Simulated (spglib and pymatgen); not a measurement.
Bi in C2/m

Space group C2/m (No. 12); a = 6.9772 Å, b = 6.2652 Å, c = 3.3589 Å, α = 90.00°, β = 112.04°, γ = 90.00°

```json
[
 {"atom": "Bi", "site": "4i", "symmetry": "m", "x": "0.2469", "y": "0.0000", "z": "0.1426"}
]
```

Task: Decompose the zone-centre vibrations into irreducible representations and say which are IR or Raman active.

Result: Point group 2/m, 2 atoms in the primitive cell, 6 modes. Γ = 2Ag + Bg + Au + 2Bu. Acoustic: Au + 2Bu. IR active: none. Raman active: 2Ag + Bg. Silent: none. (Labels as in phonopy's character tables, standard setting.)

Task: State what symmetry allows for the dielectric, piezoelectric and elastic tensors.

Result: 
```
Property                                                                                                    Result
------------------------  ----------------------------------------------------------------------------------------
Point group                                                                                                    2/m
Centre of inversion                                                                                            yes
Chiral (Sohncke) group                                                                                          no
Spontaneous polarisation                                                                                 forbidden
Dielectric tensor                                                       4 independent; non-zero ε11, ε22, ε33, ε13
Piezoelectric tensor                                                                                      all zero
Elastic tensor            13 independent; non-zero C11, C12, C13, C15, C22, C23, C25, C33, C35, C44, C46, C55, C66
```

(Cartesian frame: b along y, a along x; Voigt indices.)

Coordinates from mp-23157 of the Materials Project (computed, not measured). (spglib and pymatgen; tolerance 0.01 Å.)
